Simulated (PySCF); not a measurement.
## C3H2BrF (SMILES C=C=C(F)Br): values from several kinds of calculation

| quantity | value | level | conditions |
|---|---|---|---|
| dipole moment | 1.97 D | CAM-B3LYP/def2-TZVP, PySCF | [1] |
| dipole moment | 1.70 D | PBE/def2-TZVP, PySCF | [1] |
| highest occupied level | -8.62 eV | CAM-B3LYP/def2-TZVP, PySCF | [1] |
| highest occupied level | -6.09 eV | PBE/def2-TZVP, PySCF | [1] |
| mean static polarisability | 58.2 bohr³ | CAM-B3LYP/def2-TZVP, PySCF | [1] |
| mean static polarisability | 60.3 bohr³ | PBE/def2-TZVP, PySCF | [1] |
| orbital gap | 8.42 eV | CAM-B3LYP/def2-TZVP, PySCF | [1] |
| orbital gap | 3.78 eV | PBE/def2-TZVP, PySCF | [1] |

[1] gas phase, geometry PBE0-D3(BJ)/def2-SVP.

Each value carries the errors of the level beside it; levels differ from row to row.
